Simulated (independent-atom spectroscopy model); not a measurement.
Simulated without chemical shifts from Dirac-Slater cross sections, dipole angular factors and TPP-2M paths; analyser transmission is flat. The TPP-2M gap parameter is set to 0, which shortens the paths if the solid is an insulator. At this photon energy non-dipole terms are ignored and TPP-2M is extrapolated. Listed are full shells bound by more than 14 eV, with kinetic energy above 150 eV and area above 1 % of the strongest (a doublet is listed only if both partners pass the cuts on binding and kinetic energy, and then whole if its stronger partner passes 1 %); Auger lines and the 2s levels of N, O and F are left out, and shallow levels are bands in real solids. Conditions: photon energy 9251.7 eV, 90° between source and analyser; density 4.445 g/cm³.

Q: Every element of the compound shows at least one peak. Which elements are present, and in what ratio?

| binding energy (eV) | relative intensity |
| --- | --- |
| 20.1 | 1.6 |
| 21.6 | 0.90 |
| 38.9 | 3.1 |
| 134.2 | 1.2 |
| 136.0 | 0.83 |
| 141.2 | 3.0 |
| 146.2 | 1.7 |
| 204.7 | 6.4 |
| 270.0 | 13.3 |
| 280.3 | 7.5 |
| 358.7 | 20.5 |
| 532.0 | 1.4 |
| 1323.6 | 20.0 |
| 1359.1 | 11.0 |
| 1527.0 | 36.1 |
| 1940.0 | 77.2 |
| 2007.0 | 43.1 |
| 2216.0 | 100.0 |

In this model the signal per atom, relative to the largest, is 1.00 for the peak at 2216.0, 0.723 for the peak at 1527.0, 0.0545 for the peak at 532.0.

A: Sr₄As₂O. Assignments: 20.1 Sr 4p3/2, 21.6 Sr 4p1/2, 38.9 Sr 4s, 134.2 Sr 3d5/2, 136.0 Sr 3d3/2, 141.2 As 3p3/2, 146.2 As 3p1/2, 204.7 As 3s, 270.0 Sr 3p3/2, 280.3 Sr 3p1/2, 358.7 Sr 3s, 532.0 O 1s, 1323.6 As 2p3/2, 1359.1 As 2p1/2, 1527.0 As 2s, 1940.0 Sr 2p3/2, 2007.0 Sr 2p1/2, 2216.0 Sr 2s. Intensity over signal per atom gives Sr 100.0/1.00 ≈ 100, As 36.1/0.723 ≈ 50, O 1.4/0.0545 ≈ 25, in the ratio 4 : 2 : 1.
